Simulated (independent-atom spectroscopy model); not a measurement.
Simulated for a thin foil from relativistic binary-encounter-Bethe cross sections with tabulated yields, Coster-Kronig feeding and branching; no absorption or detector response. Only a fixed set of main lines is modelled (Kα, Kβ; from Sc Lℓ, Lη, Lα, Lβ1-4,6,15, Lγ1-3; from Gd Mα and Mβ, which are rough), and Siegbahn partners within 80 eV are merged at their weighted mean. Lines under 0.5 % are left out. Conditions: 80 keV beam, spectrum up to 10 keV.

Q: Which composition gives this spectrum?

```tsv
energy (keV)	relative intensity
0.525	100.0
1.291	20.8
1.328	7.9
1.582	1.3
1.806	32.1
1.872	13.8
1.943	1.9
2.422	49.0
2.525	24.9
3.690	29.3
4.013	3.7
5.743	1.1
6.491	25.4
7.204	2.1
7.248	11.0
7.370	2.9
7.636	4.3
8.426	1.9
8.737	1.2
9.419	1.2
```

In this model the signal per atom, relative to the largest, is 0.340 for the peak at 0.525, 0.519 for the peak at 6.491, 0.655 for the peak at 1.806, 1.00 for the peak at 2.422, 0.597 for the peak at 3.690.

A. Sr₂Ca₂Dy₂BiO₅
B. SrCaDyBiO₆
C. Sr₂Ca₂DyBi₂O₅
D. Sr₂Ca₂DyBi₂O₈

A: B. Assignments: 0.525 O Kα1,2, 1.291 Dy Mα1,2, 1.328 Dy Mβ, 1.582 Sr Lℓ, 1.806 Sr Lα1,2, 1.872 Sr Lβ1, 1.943 Sr Lβ3,4, 2.422 Bi Mα1,2, 2.525 Bi Mβ, 3.690 Ca Kα1,2, 4.013 Ca Kβ1,3, 5.743 Dy Lℓ, 6.491 Dy Lα1,2, 7.204 Dy Lβ4, 7.248 Dy Lβ1, 7.370 Dy Lβ3, 7.636 Dy Lβ2,15, 8.426 Dy Lγ1, 8.737 Dy Lγ2,3, 9.419 Bi Lℓ. Intensity over signal per atom gives O 100.0/0.340 ≈ 290, Dy 25.4/0.519 ≈ 49, Sr 32.1/0.655 ≈ 49, Bi 49.0/1.00 ≈ 49, Ca 29.3/0.597 ≈ 49, in the ratio 6 : 1 : 1 : 1 : 1.
